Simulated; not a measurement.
Ge (diamond, space group No. 227) at seven volumes, LDA (plane waves, PAW), scaled uniformly. One row is withheld.

| V (Å³/atom) | P (GPa) |
|---|---|
| 20.206 | 8.51 |
| 20.872 | ? |
| 21.538 | 2.35 |
| 22.205 | 0.00 |
| 22.871 | -1.98 |
| 23.537 | -3.64 |
| 24.203 | -5.01 |

Question: Fit the shown pressures and predict the withheld one.

Answer: P = (3/2)B₀(x^(7/2) − x^(5/2))[1 + (3/4)(B′ − 4)(x − 1)] with x = (V₀/V)^(2/3). Least squares on the six rows gives V₀ = 22.203 Å³/atom, B₀ = 71.7 GPa, B′ = 4.87. At V = 20.872, x = 1.0421 and P = 5.15 GPa. The run itself gave 5.17 GPa.

Space group Fd-3m (diamond). Symmetry was held in the LDA relaxation; of distortions, only those at the zone centre were tested.

Potentials: the earlier of the program's two PAW sets. The files were generated under PBE; for other functionals the program regenerates the frozen cores, and for LDA and PBEsol the local potential too.
